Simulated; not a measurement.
Here is the system:

FePt:
```yaml
crystal:
  lattice:
    - [2.72923, 0.00000, 0.00000]
    - [0.00000, 2.72923, 0.00000]
    - [0.00000, 0.00000, 3.76305]
  atoms:
    - { symbol: Fe, position: [0.00000, 0.00000, 0.00000] }
    - { symbol: Pt, position: [0.50000, 0.50000, 0.50000] }
```
The run is spin-polarised.

This is the PBE-relaxed structure.

All from the unnamed program at the PBE level (PAW), unless another level is named. Estimate the magnetic order.

ferromagnetic.

Space group P4/mmm (L1₀ or tetragonal B2). The cell was relaxed with PBE under the symmetry of its start. Spin order of the final state: ferromagnetic, chosen from 5 collinear starts compared on coarse meshes (ties went to the first, and starts can fall back to one state), not a proven ground state. Textbook magnetic order: ferromagnetic. Spin–orbit coupling is left out wherever it is not named.

Potentials: the later of the program's two PAW sets.
